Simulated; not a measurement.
LaBi (rock salt)

```
CELL_PARAMETERS angstrom
      0.00000     3.33041     3.33041
      3.33041     0.00000     3.33041
      3.33041     3.33041     0.00000
ATOMIC_POSITIONS crystal
  La 0.50000 0.50000 0.50000
  Bi 0.00000 0.00000 0.00000
```

The slice is a {100} plane (indices of the conventional cell) through the point (0.500, 0.500, 0.500) (fractional), spanned by u = [100] and v = [0 1 -1] in vectors of this cell: u (4.71 Å) and v (4.71 Å, at 90° to u). It covers one period; positions are fractions (u, v).

These are PBE (plane waves to 420 eV, PAW, scalar-relativistic) values and carry that method's errors. k mesh 12×12×12. Inside the PAW spheres the values are not all-electron values, and peaks at nuclei hang on which shells count as valence. LaBi is run without spin polarisation. LaBi was relaxed with its symmetry unable to fall. Spin-orbit coupling is left out, though Bi is heavy.

### Question
What is the ELF at the density minimum of the shortest La–Bi line in this plane (3.33 Å)?

### Answer
0.2.

### Question
What is the valence density on the shortest La–Bi line in this plane (3.33 Å), at its minimum between the atoms?

### Answer
0.18 e/Å³.

### Question
Predict the map of the valence electron density on the slice.

### Answer
```
|******+-:.         .:-+*****|
|*****+=-:.         .:-=+****|
|*****+=-:..       ..:-=+****|
|****+=-::...........::-=+***|
|**++==-::..:::::::..::-==++*|
|++==--::::::::-::::::::--==+|
|----::::::---------::::::---|
|:::::::::--=======--::::::::|
|......::--=++***++=--::.....|
|   ...:--=+*#####*+=--:...  |
|    .::-=+*#%%%%%#*+=-::.   |
|    .::-=+#%@@@@@%#+=-::.   |
|    .::-=*#%@@@@@%#*=-::.   |
|    .:--=*#%@@@@@%#*=--:.   |
|    .::-=*#%@@@@@%#*=-::.   |
|    .::-=+#%@@@@@%#+=-::.   |
|    .::-=+*#%%%%%#*+=-::.   |
|   ...:--=+*#####*+=--:...  |
|......::--=++***++=--::.....|
|:::::::::--=======--::::::::|
|----::::::---------::::::---|
|++==--::::::::-::::::::--==+|
|**++==-::..:::::::..::-==++*|
|****+=-::...........::-=+***|
|*****+=-:..       ..:-=+****|
|*****+=-:.         .:-=+****|
|******+-:.         .:-+*****|
|******+-:.         .:-+*****|
```
Scale: ten equal steps from -1.25 (start of ' ') to 0.92 (end of '@'), in the order ' .:-=+*#%@'. Values: log₁₀ of the valence density in e/Å³. The map has 28 points along u (one character each, u = 0 at the left) and 28 along v (v = 0 in the bottom row). The scale is logarithmic, as a density can span decades between atoms and voids.
